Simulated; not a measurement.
Data:

SiO2:
Space group P4₂/mnm (No. 136); a = b = 4.185 Å, c = 2.668 Å, α = β = γ = 90.00°

```csv
atom,site,symmetry,x,y,z
Si,2a,m.mm,0.0000,0.0000,0.0000
O,4f,m.2m,0.3061,0.3061,0.0000
```

This is the r²SCAN-relaxed structure.

Problem. All from DFT-r²SCAN with PAW potentials, unless another level is named. Predict the static dielectric constant ε0 (ions relaxed, cell fixed).

Solution. 11.4 (xx = yy), 8.84 (zz).

Problem. Predict the Born charges (a third of the trace).

Solution. Si +3.92, O -1.96 e.

Space group P4_2/mnm (rutile). This is a known high-pressure phase of the composition, computed here at zero pressure and temperature. Symmetry was held in the r²SCAN relaxation; phonons on a q-mesh show no instability.

Potentials: the earlier of the program's two PAW sets. The files were generated under PBE; for other functionals the program regenerates the frozen cores, and for LDA and PBEsol the local potential too.
